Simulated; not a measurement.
SiO₂:
```
CELL_PARAMETERS angstrom
      4.72361     0.00000     0.00000
      0.00000     8.36744     0.00000
      0.00000     0.00000     5.03887
ATOMIC_POSITIONS crystal
  Si 0.12695 0.12781 0.88833
  Si 0.62695 0.37219 0.11167
  Si 0.37305 0.87219 0.38833
  Si 0.87305 0.62781 0.61167
  Si 0.87305 0.87219 0.11167
  Si 0.37305 0.62781 0.88833
  Si 0.62695 0.12781 0.61167
  Si 0.12695 0.37219 0.38833
  O  0.82053 0.01056 0.84965
  O  0.32053 0.48944 0.15035
  O  0.67947 0.98944 0.34965
  O  0.17947 0.51056 0.65035
  O  0.17947 0.98944 0.15035
  O  0.67947 0.51056 0.84965
  O  0.32053 0.01056 0.65035
  O  0.82053 0.48944 0.34965
  O  0.45633 0.23195 0.88784
  O  0.95633 0.26805 0.11216
  O  0.04367 0.76805 0.38784
  O  0.54367 0.73195 0.61216
  O  0.54367 0.76805 0.11216
  O  0.04367 0.73195 0.88784
  O  0.95633 0.23195 0.61216
  O  0.45633 0.26805 0.38784
```

This is the PBE-relaxed structure. Cartesian axes are those of the cell as given.

Question: All from PBE (plane waves, PAW), unless another level is named. Give the Born charges (a third of the trace).

Answer: Si +3.92, O -1.98 to -1.94 e.

Question: What about the static dielectric constant ε0 (ions relaxed, cell fixed)?

Answer: 9.87 (xx), 10.9 (yy), 11.8 (zz).

Question: What about the electronic dielectric constant ε∞ (DFPT)?

Answer: 3.47 (xx), 3.39 (yy), 3.42 (zz).

Question: What about the Bader charges?

Answer: Si +3.26, O -1.64 to -1.63 e.

Space group Pbca. A made-up cell: these elements were put on the sites of a structure type; neither database checked (COD, Materials Project) lists it. It is not the phase usual at ambient conditions (space group No. 92, 152, 154). Symmetry was held in the PBE relaxation; of distortions, only those at the zone centre were tested.

Potentials: the later of the program's two PAW sets.
